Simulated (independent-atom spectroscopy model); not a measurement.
## Ca₄MnN₄: neutron scattering length density

Material: Ca₄MnN₄, density 3.298 g/cm³ (from a DFT-relaxed cell). Calculated from tabulated bound coherent scattering lengths (real part) and cross sections, with absorption scaled as 1/v; nuclear scattering only.

Wavelength 4.75 Å.

| Item | Value |
| --- | --- |
| Scattering length density | 3.84 × 10⁻⁶ Å⁻² |
| Critical q | 0.0139 Å⁻¹ |
| Absorption coefficient | 0.437 cm⁻¹ |
| Incoherent coefficient | 0.0190 cm⁻¹ |
| N × coherent cross section (no crystal structure) | 0.417 cm⁻¹ |
| 1/e length, absorption and incoherent | 21.9 mm |
| X-ray scattering length density at Cu Kα (rₑNΣf₁, Henke) | 27.7 × 10⁻⁶ Å⁻² |
